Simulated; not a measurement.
## CsCaH₃: tetragonal deformation path

Level of theory: DFT PBE, scalar-relativistic, plane waves, PAW. Settings: plane waves to 420 eV, k-mesh 6×6×6 (Γ-centred), Gaussian smearing 0.05 eV. Spin–orbit coupling is left out, which matters for the heavy elements here. No spin polarisation. Energies are free energies at this smearing, counted from the undisturbed cell; pressure is positive in compression.

Zero of the scan (as given, not relaxed at this level; it stands at 0.0 GPa, and it needn't be the usual structure):

```yaml
crystal:
  lattice:
    - [4.62119, 0.00000, 0.00000]
    - [0.00000, 4.62119, 0.00000]
    - [0.00000, 0.00000, 4.62119]
  atoms:
    - { symbol: Cs, position: [0.00000, 0.00000, 0.00000] }
    - { symbol: Ca, position: [0.50000, 0.50000, 0.50000] }
    - { symbol: H, position: [0.50000, 0.00000, 0.50000] }
    - { symbol: H, position: [0.00000, 0.50000, 0.50000] }
    - { symbol: H, position: [0.50000, 0.50000, 0.00000] }
```

At fixed volume and fractional coordinates, lengths along (0.000, 0.000, 1.000) are scaled against those across it; ρ is that ratio over its starting value.

```tsv
ρ	ΔE (meV/atom)	pressure (GPa)	gap on the mesh (eV)
0.650	404.9	6.1	2.58
0.707	238.6	3.8	2.80
0.780	111.5	1.9	2.91
0.850	44.5	0.8	2.99
0.920	11.1	0.2	3.07
0.960	2.6	0.1	3.11
1.000	0.0	0.0	3.16
1.050	3.5	0.1	3.06
1.100	13.2	0.3	2.97
1.200	46.8	1.0	2.77
1.300	94.6	2.0	2.57
1.414	161.6	3.5	2.35
1.500	219.1	4.8	2.19
```

Run times: 13 of the runs behind this (PBE single point; inputs of 5 atoms) took 0.9 to 1.7 s of wall time each (median 1.6 s), on one thread (processor not recorded). Launch command: `dft run input.yaml --threads 1 --pin off --max-ram 1228MiB --backend cpu --events-out ev --progress --plain --runs-dir out`. The program was a development build.
